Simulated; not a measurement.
Each is relaxed and computed with DFT-PBEsol with PAW potentials. Which is the only metal?
(A) WO3, P6/mmm (W on 3f, O on 6l, O on 3g)
(B) Si3W5, I4/mcm (Si on 4a, Si on 8h, W on 16k, W on 4b)
(C) SiGe, wurtzite
(D) SiC, Pnma (Si on 4c, C on 4c)

B, Si3W5, I4/mcm (Si on 4a, Si on 8h, W on 16k, W on 4b). Si3W5: metal; WO3: gap 0.61 eV (indirect); SiGe: gap 0.35 eV (indirect); SiC: gap 2.49 eV (indirect). Typed or built starts, not in the databases checked: SiC, Pnma (Si on 4c, C on 4c). Not the usual ambient phase: SiC, Pnma (Si on 4c, C on 4c). Standing as an ambient phase not checked: Si3W5, I4/mcm (Si on 4a, Si on 8h, W on 16k, W on 4b); WO3, P6/mmm (W on 3f, O on 6l, O on 3g); SiGe, wurtzite. All cells were relaxed under the symmetry of their starts (and spin orders); stability against distortions was not tested throughout. Rows with no word on spin ran without spin polarisation. Scalar-relativistic: spin–orbit coupling is off unless named, which matters more the heavier the elements.

Potentials: the later of the program's two PAW sets.
